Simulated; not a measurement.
A: MgV$_{2}$O$_{6}$ (space group C2/m), a = 9.328 Å, b = 3.439 Å, c = 6.785 Å, α = 90.00°, β = 111.57°, γ = 90.00°
B: ZrSi2 (C49 type, space group Cmcm), a = 3.689 Å, b = 14.858 Å, c = 3.667 Å, α = 90.00°, β = 90.00°, γ = 90.00°
C: hypothetical PbS (space group P6_3/mmc), a = 5.001 Å, b = 5.001 Å, c = 5.982 Å, α = 90.00°, β = 90.00°, γ = 120.00°
D: CuAu (CuAu type, space group P4/mmm), a = 2.8606 Å, b = 2.8606 Å, c = 3.5518 Å, α = 90.00°, β = 90.00°, γ = 90.00°
E: ZrB2 (AlB2 type, space group P6/mmm), a = b = 3.168 Å, c = 3.550 Å, α = β = 90.00°, γ = 120.00°

Scan: energy against volume (even scaling of the relaxed cell, symmetry kept). One method and one kind of scan serve all of them; meshes and ranges differ. All were relaxed with their symmetry unable to fall. CuAu is run without spin polarisation. MgV2O6 is run without spin polarisation. PbS was placed on the wurtzite prototype; in this space group it isn't among the measured cells at hand, so it is a hypothetical phase, unless it forms under other conditions; the measured ambient cells at hand have space group No. 225. Relaxed ZrSi2 has the space group of a phase filed in the COD or a table of measured cells, and wasn't matched to it further. Spin-orbit coupling is left out. The relaxation of PbS began in P6_3mc and ended in this group. ZrB2 is run without spin polarisation. ZrSi2 is run without spin polarisation. Where atoms approach within three quarters of the sum of covalent radii the PAW spheres overlap much, and the results are unchecked.

Rank these by bulk modulus at fixed cell shape (fitted) (highest first), as r2SCAN (plane waves to 500 eV, PAW, scalar-relativistic) gives it.

E (243 GPa), D (158 GPa), B (133 GPa), A (86.8 GPa), C (44.7 GPa)

(A scan under strain: stresses follow from slopes of the energy per volume, elastic moduli from its curvatures.)
